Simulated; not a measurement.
In PBE (plane waves, PAW), NiSe in the trigonal phase (R3m; Ni on 9b, Se on 9b) relaxes to a = 10.020 Å, c = 3.340 Å. Against the elements it lies at -0.28 eV/atom, with no fitted shifts.

Electronic character: metallic (no gap).

The workflow started from a Materials Project entry (that database holds measured and hypothetical structures alike); the Crystallography Open Database copy checked does not list it. COD files the formula under space group No. 194, so this cell is another polymorph or a model. Whether it is the stable phase at ambient conditions was not checked. The PBE relaxation kept the symmetry of its start; its stability against distortions is not shown here. The run is not spin-polarised. The references are the lowest solids computed at this level, not always the standard phases. Scalar-relativistic: spin–orbit coupling is off unless named, which matters more the heavier the elements.

Potentials: the earlier of the program's two PAW sets.
